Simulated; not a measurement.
Given:

AlCo:
```yaml
crystal:
  lattice:
    - [2.82306, 0.00000, 0.00000]
    - [0.00000, 2.82306, 0.00000]
    - [0.00000, 0.00000, 2.82306]
  atoms:
    - { symbol: Co, position: [0.00000, 0.00000, 0.00000] }
    - { symbol: Al, position: [0.50000, 0.50000, 0.50000] }
```
The run is spin-polarised, in the one order tried: ferromagnetic.

This is the r²SCAN-relaxed structure.

### Question
All from r²SCAN in a plane-wave PAW code, unless another level is named. Estimate the Bader charges.

### Answer
Co -2.06, Al +2.06 e.

Space group Pm-3m (CsCl type). The r²SCAN relaxation kept the symmetry of its start. Magnetic state: ferromagnetic, the only order run, not a proven ground state. The cell computed holds one magnetic atom, so no antiferromagnetic order was within reach. Other orbital occupations within this spin state were not tried. For itinerant 3d metals, meta-GGAs of the SCAN family and hybrids are commonly reported to give too large moments.

Potentials: the earlier of the program's two PAW sets. The files were generated under PBE; for other functionals the program regenerates the frozen cores, and for LDA and PBEsol the local potential too.
